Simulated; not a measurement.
PbF2 (fluorite, Fm-3m), a = 6.001 Å, b = 6.001 Å, c = 6.001 Å, α = 90.00°, β = 90.00°, γ = 90.00°; the cell used has 3 atoms.

Relaxed with PBE.

Decompose the optical modes at the zone centre into irreducible representations, and say which are infrared and Raman allowed.

Point group m-3m: Γ_opt = T1u + T2g. Infrared: T1u. Raman: T2g.

Assign frequencies (DFPT, DFT-PBE with PAW potentials; without the LO–TO term).

T1u 94, T2g 236 cm⁻¹.

The PBE relaxation kept the symmetry of its start; phonons on a q-mesh show no instability. Spin–orbit coupling is left out wherever it is not named.

Potentials: the later of the program's two PAW sets.
